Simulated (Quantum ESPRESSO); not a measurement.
Tl4CdI6, space group P4/mnc (No. 128):

```
CdTl4I6
1.0
    9.40474     0.00000     0.00000
    0.00000     9.40474     0.00000
    0.00000     0.00000     9.96461
Tl Cd I
8 2 12
Direct
  0.15218   0.34782   0.25000
  0.84782   0.65218   0.75000
  0.65218   0.15218   0.25000
  0.34782   0.84782   0.75000
  0.84782   0.65218   0.25000
  0.15218   0.34782   0.75000
  0.34782   0.84782   0.25000
  0.65218   0.15218   0.75000
  0.00000   0.00000   0.00000
  0.50000   0.50000   0.50000
  0.80710   0.36367   0.50000
  0.19290   0.63633   0.50000
  0.63633   0.80710   0.50000
  0.36367   0.19290   0.50000
  0.30710   0.13633   0.00000
  0.69290   0.86367   0.00000
  0.13633   0.69290   0.00000
  0.86367   0.30710   0.00000
  0.00000   0.00000   0.28954
  0.00000   0.00000   0.71046
  0.50000   0.50000   0.21046
  0.50000   0.50000   0.78954
```
Geometry: a computed entry of the Materials Project; it was not checked against measured cells. It is Tl4CdI6 in P4/mnc; whether this form has been observed was not checked. Stability against distortions was not tested.

```csv
site,Wyckoff letter,site symmetry
Tl,g,2
Cd,a,4/m
I1,h,m
I2,e,4
```

Cores are frozen. Tl, Cd, I had no test against all-electron runs. Spin–orbit coupling is left out, a limit on Tl, I. Where η passes 0.9 the sign of Vzz means little.

Question: Where does symmetry force the field gradient to vanish or to be axial, and what does PBE PAW (JTH datasets; density from pw.x of a modified build of Quantum ESPRESSO, gradients reconstructed from it by a script) give?

Answer: 
```csv
site,by symmetry,Vzz (a.u.),η_Q
Tl,η is free,-0.327,0.94
Cd,"axial, η = 0 (an axis of order 3 or more)",-0.845,0.00
I1,η is free,0.663,0.53
I2,"axial, η = 0 (an axis of order 3 or more)",2.204,0.00
```
